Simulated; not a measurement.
# Vacancy hop by nudged elastic band: BaAg2Ge2

input.yaml:

```yaml
crystal:
  lattice:
    - [0.0, 9.07744, 0.0]
    - [9.07744, 0.0, 0.0]
    - [2.26936, 2.26936, -5.296825]
  atoms:
    - { symbol: Ge, position: [0.18911724, 0.19313263, 0.23241331] }
    - { symbol: Ge, position: [0.30958995, 0.31153304, 0.76138618] }
    - { symbol: Ag, position: [0.37900806, 0.12227807, 0.49502926] }
    - { symbol: Ag, position: [0.12677795, 0.37491789, 0.49692633] }
    - { symbol: Ba, position: [-0.00128296, 0.00279224, 0.00423552] }
    - { symbol: Ge, position: [0.19114444, 0.68907525, 0.24145824] }
    - { symbol: Ge, position: [0.30763239, 0.80745003, 0.76531128] }
    - { symbol: Ag, position: [0.37871995, 0.62739102, 0.4942704] }
    - { symbol: Ag, position: [0.1223139, 0.8719929, 0.50112447] }
    - { symbol: Ba, position: [0.00363927, 0.50222305, -0.00742468] }
    - { symbol: Ge, position: [0.69334133, 0.19055726, 0.23793962] }
    - { symbol: Ge, position: [0.81304814, 0.31012311, 0.76315972] }
    - { symbol: Ag, position: [0.87330214, 0.12582787, 0.50124873] }
    - { symbol: Ag, position: [0.62121189, 0.37076533, 0.50594647] }
    - { symbol: Ba, position: [0.49649498, -0.00085, -0.00156463] }
    - { symbol: Ge, position: [0.6869977, 0.68739528, 0.2464156] }
    - { symbol: Ag, position: [0.87600064, 0.62385341, 0.4992342] }
    - { symbol: Ag, position: [0.62447991, 0.87911425, 0.49872908] }
    - { symbol: Ba, position: [0.49898451, 0.50463743, -0.00265964] }
kpoints:
  mp_grid: { grid: [2, 2, 3] }
magnetization:
  spin_polarized: false
scf:
  occupations: { method: fermi_dirac, width: 0.1 }
hamiltonian:
  pseudopotentials: { kind: paw }
  xc: pbe
basis:
  ecutwfc: 420
neb:
  images: 3
  relax_end_points: true
  climbing: true
  f_tol: 0.1
  max_iterations: 40
  order_check: false
  final_atoms:
    - { symbol: Ge, position: [0.18911724, 0.19313263, 0.23241331] }
    - { symbol: Ge, position: [0.30958995, 0.31153304, 0.76138618] }
    - { symbol: Ag, position: [0.37900806, 0.12227807, 0.49502926] }
    - { symbol: Ag, position: [0.12677795, 0.37491789, 0.49692633] }
    - { symbol: Ba, position: [-0.00128296, 0.00279224, 0.00423552] }
    - { symbol: Ge, position: [0.19114444, 0.68907525, 0.24145824] }
    - { symbol: Ge, position: [0.30763239, 0.80745003, 0.76531128] }
    - { symbol: Ag, position: [0.37871995, 0.62739102, 0.4942704] }
    - { symbol: Ag, position: [0.1223139, 0.8719929, 0.50112447] }
    - { symbol: Ba, position: [0.00363927, 0.50222305, -0.00742468] }
    - { symbol: Ge, position: [0.69334133, 0.19055726, 0.23793962] }
    - { symbol: Ge, position: [0.81304814, 0.31012311, 0.76315972] }
    - { symbol: Ag, position: [0.87330214, 0.12582787, 0.50124873] }
    - { symbol: Ag, position: [0.62121189, 0.37076533, 0.50594647] }
    - { symbol: Ba, position: [0.49649498, -0.00085, -0.00156463] }
    - { symbol: Ge, position: [0.81170673, 0.81149861, -0.24004895] }
    - { symbol: Ag, position: [0.87600064, 0.62385341, 0.4992342] }
    - { symbol: Ag, position: [0.62447991, 0.87911425, 0.49872908] }
    - { symbol: Ba, position: [0.49898451, 0.50463743, -0.00265964] }
```

Launch command:

```bash
dft run input.yaml --threads 4 --pin off --max-ram 8192MiB --backend cpu --events-out ev --progress --plain --runs-dir out
```

Origin of the cell: a database entry, scaled a little.

The cell is 2×2×1 cells of BaAg2Ge2 with one Ge taken out; atom 16 (Ge) hops into the empty site, 2.58 Å away before the end points are relaxed. All atoms were shaken by about 0.02 Å first.

Output (shortened):

```
SCF iter   1: F=—  HF=-114592.771551 eV  Δρ=1.94e-3  dr2=2.79e-2  defer=86
SCF iter   2: F=—  HF=-114592.766832 eV  Δρ=1.09e-3  dr2=8.84e-3  defer=87
SCF iter   3: F=—  HF=-114592.766305 eV  Δρ=4.94e-4  dr2=2.25e-3  defer=87
[… 3 lines left out …]
SCF iter   7: F=—  HF=-114592.765944 eV  Δρ=1.39e-5  dr2=2.27e-6  defer=87
SCF iter   8: F=—  HF=-114592.765944 eV  Δρ=5.50e-6  dr2=2.80e-7  defer=87
SCF iter   9: F=-114592.765944 eV  HF=-114592.765944 eV  Δρ=4.07e-6  dr2=8.84e-8
NEB iter   1: max|band force component| = 4.977e-1 eV/Å  barrier→ = 1.1756 eV  barrier← = 1.1754 eV  CI = image 2  Δτ_max = 0.1995 Å  (49 SCF iters)
NEB iter   2: max|band force component| = 3.301e-1 eV/Å  barrier→ = 0.9372 eV  barrier← = 0.9370 eV  CI = image 2  Δτ_max = 0.1045 Å  (33 SCF iters)
NEB iter   3: max|band force component| = 7.964e-2 eV/Å  barrier→ = 0.8126 eV  barrier← = 0.8124 eV  CI = image 2  Δτ_max = 0.0477 Å  (29 SCF iters)
NEB iter   4: max|band force component| = 9.006e-2 eV/Å  barrier→ = 0.7985 eV  barrier← = 0.7983 eV  CI = image 2  Δτ_max = 0.0257 Å  (8 SCF iters)
NEB iter   5: max|band force component| = 1.069e-1 eV/Å  barrier→ = 0.7968 eV  barrier← = 0.7965 eV  CI = image 2  Δτ_max = 0.0399 Å  (8 SCF iters)
NEB iter   6: max|band force component| = 2.839e-2 eV/Å  barrier→ = 0.7965 eV  barrier← = 0.7963 eV  CI = image 2  Δτ_max = 0.0000 Å  (21 SCF iters)
--- NEB band (5 images, 6 band iterations, 148 SCF iterations, 70 more in tests of the images' electronic states and relaxations of end points) ---
  forward barrier  = 0.796545 eV
  backward barrier = 0.796330 eV
  lagrangian_above_aufbau_ev (what the smearing adds, to first order; not taken off the barriers): saddle image -0.205166 eV, end points -0.141675 and -0.140411 eV
  climbing image's point = of an order that was not read
  energies are F+E_penalty+E_count in eV, relative to image 0
  image     s (Å)  Δ vs image 0  max|band force component| (eV/Å)
      0    0.0000      0.000000                                 —
      1    0.7134      0.286455                          2.689e-2
  *   2    1.4265      0.796545                          3.028e-3
      3    2.1395      0.286681                          2.839e-2
      4    2.8528      0.000214                                 —
```

The converged band:

| image | path over all atoms (Å) | ΔF (eV) | Ge x | y | z (Å) |
| --- | --- | --- | --- | --- | --- |
| 0 | 0.00 | 0.000 | 6.81 | 6.81 | -1.24 |
| 1 | 0.71 | 0.286 | 6.82 | 6.82 | -0.69 |
| 2 | 1.43 | 0.797 | 6.81 | 6.81 | 0.00 |
| 3 | 2.14 | 0.287 | 6.80 | 6.80 | 0.69 |
| 4 | 2.85 | 0.000 | 6.81 | 6.81 | 1.24 |

Highest image (2), forces in eV/Å:

```xyz
19
Lattice="0.000 9.077 0.000 9.077 0.000 0.000 2.269 2.269 -5.297" Properties=species:S:1:pos:R:3:forces:R:3 pbc="T T T" image=2
Ge    2.246    2.244   -1.284   -0.001   -0.001    0.002
Ge    4.566    4.565   -4.009    0.001    0.001   -0.001
Ag    2.265    4.547   -2.646   -0.003    0.003    0.000
Ag    4.548    2.263   -2.646    0.003   -0.003    0.000
Ba    0.059    0.057    0.068    0.000    0.000   -0.001
Ge    6.821    2.284   -1.285    0.000   -0.001   -0.001
Ge    9.069    4.524   -4.005    0.000    0.001    0.000
Ag    6.851    4.774   -2.519    0.001   -0.001   -0.001
Ag    9.037    2.034   -2.772   -0.001    0.001    0.000
Ba    4.479    0.062    0.002    0.000    0.000    0.001
Ge    2.286    6.819   -1.285   -0.001    0.000   -0.001
Ge    4.525    9.067   -4.005    0.001    0.000    0.000
Ag    2.035    9.036   -2.772    0.001   -0.001    0.000
Ag    4.775    6.849   -2.520   -0.001    0.001   -0.001
Ba    0.064    4.477    0.002    0.000    0.000    0.001
Ge    6.810    6.808    0.003    0.000    0.000    0.000
Ag    6.921    8.966   -2.645    0.000    0.000    0.000
Ag    8.968    6.919   -2.645    0.000    0.000    0.000
Ba    4.484    4.482   -0.061    0.000    0.000    0.000
```

Barrier of this path: 0.80 eV forwards, 0.80 eV backwards, after 6 band iterations.

Caveats: the k mesh is coarse if the cell is a metal; a small cell with a neutral vacancy and no spin, whose shape can make like sites unlike; the cell is held at a rescaled volume, and strain moves barriers; the hop was drawn among near neighbours and need not be the easiest path; few images and a loose tolerance, and neither the top nor the ends were tested for their order.

The run took 6.6 min on 4 threads of AMD EPYC 7R43 64-Core Processor (Zen 3) (shared host), peak memory 3.3 GiB, from the program's own first density.
